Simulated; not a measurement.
Y₂NO₂:
```
CELL_PARAMETERS angstrom
      3.52518     0.00000     0.00000
     -1.76259     3.05289     0.00000
      0.00000     0.00000    36.00000
ATOMIC_POSITIONS crystal
  O  0.33333 0.66667 0.43604
  Y  0.66667 0.33333 0.45617
  N  0.00000 0.00000 0.49943
  Y  0.33333 0.66667 0.54005
  O  0.00000 0.00000 0.56396
```
The run is spin-polarised; directions of the spins, atom by atom (0 for moments under 0.1 μB): 0 0 ↑ 0 ↑, with 0.72 μB on N and 0.28 μB on the last O.
The layer is periodic in x and y and isolated along z.

Relaxed with r²SCAN+D4. Special points in fractions of this cell's reciprocal vectors: Γ (0.000, 0.000, 0.000); M (0.500, 0.000, 0.000); K (0.333, 0.333, 0.000).

Q: List the band energies nearest the valence-band maximum at these points for r²SCAN+D4 (plane waves, PAW).

A: In eV from the valence-band maximum; about four levels below and three above (degenerate sets whole), none deeper than 8.9 eV; … stands for higher levels left out; points with the same levels are listed once.

```csv
k,below,above
Γ ↑,-2.14 -0.53 -0.41 -0.41,4.28 5.42 5.86
M ↑,-1.67 -1.19 -0.87 -0.47,3.80 5.89 …
K ↑,-1.92 -1.33 -0.73 -0.64,3.68 5.56 5.72
Γ ↓,-2.62 -2.62 -1.90 0.00 0.00,1.51 4.58 5.60
M ↓,-1.71 -1.37 -1.07 -0.51,1.65 3.89 6.03
K ↓,-1.81 -1.79 -1.13 -0.49,1.45 3.72 5.75
```

Space group P3m1 (M2XT2 MXene (mixed sites)-type). The layer was typed in or built on a layer type; whether it exists free-standing was not checked. The cell was relaxed with r²SCAN+D4 under the symmetry of its start; whether a distortion lowers the energy is not shown. Spin order of the final state: ferromagnetic, chosen from 2 collinear starts compared on coarse meshes (ties went to the first, and starts can fall back to one state), not a proven ground state. Other orbital occupations within this spin state were not tried. No Hubbard U is applied. Spin–orbit coupling is left out wherever it is not named.

Potentials: the later of the program's two PAW sets.
